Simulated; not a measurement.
One crystal and one scan (energy against volume) at two levels, PBE (plane waves to 420 eV, PAW, scalar-relativistic) and PBEsol (plane waves to 420 eV, PAW, scalar-relativistic), each from its own relaxed cell and on its own mesh. The cell shown is that of PBE.

hypothetical Co (simple cubic)

```xyz
1
Lattice="2.3407 0.0000 0.0000 0.0000 2.3407 0.0000 0.0000 0.0000 2.3407" Properties=species:S:1:pos:R:3 pbc="T T T"
Co     0.0000     0.0000     0.0000
```

The volume is varied about the relaxed value V₀ at fixed cell shape. Symmetry pins the atoms to their sites.

The energy includes the smearing's −TS. Co was placed on the given prototype; in this space group it isn't among the measured cells at hand, so it is a hypothetical phase, unless it forms under other conditions; the measured ambient cells at hand have space group No. 194 or 225. Co was relaxed with its symmetry unable to fall. Relaxed Co ends ferromagnetic. Other magnetic orders were not checked, so this need not be the ground state. (PBE) Relaxed Co ends ferromagnetic. (PBEsol) Relaxed Co ends ferromagnetic. Percentages come from the unrounded values. Both scans cover V/V₀ from 0.900 to 1.100.

Results of PBE:

* **Lattice constant a (Å)**: 2.341
* **Magnetic moment of the relaxed cell (μB/cell)**: 1.89
* **Pressure at the smallest volume (GPa)**: 17.2
* **Energy cost of the largest compression (meV/atom)**: 62
* **Energy cost of the largest expansion (meV/atom)**: 50
* **Bulk modulus B₀ (third-order Birch-Murnaghan fit) (GPa)**: 139.1
* **Pressure derivative B₀′ (fit)**: 2.6
* **Pressure for 5 % compression (fit) (GPa)**: 7.6

### Question
What does PBEsol give for the same quantities?

### Answer
| quantity | PBEsol | PBE − PBEsol |
|---|---|---|
| Lattice constant a (Å) | 2.294 | +0.047 (+2.0 %) |
| Magnetic moment of the relaxed cell (μB/cell) | 1.75 | +0.14 (+8 %) |
| Pressure at the smallest volume (GPa) | 21.2 | -4.0 (-19 %) |
| Energy cost of the largest compression (meV/atom) | 72 | -10 (-14 %) |
| Energy cost of the largest expansion (meV/atom) | 47 | +3 (+7 %) |
| Bulk modulus B₀ (third-order Birch-Murnaghan fit) (GPa) | 153.2 | -14.1 (-9.2 %) |
| Pressure derivative B₀′ (fit) | 5.0 | -2.4 (-47 %) |
| Pressure for 5 % compression (fit) (GPa) | 8.9 | -1.3 (-15 %) |

PBE gives the higher value for: lattice constant a; magnetic moment of the relaxed cell; energy cost of the largest expansion. PBE gives the lower value for: pressure at the smallest volume; energy cost of the largest compression; bulk modulus B₀; pressure derivative B₀′; pressure for 5 % compression.

(Under strain, the slope of the energy per volume gives the stress and its curvature an elastic modulus.)
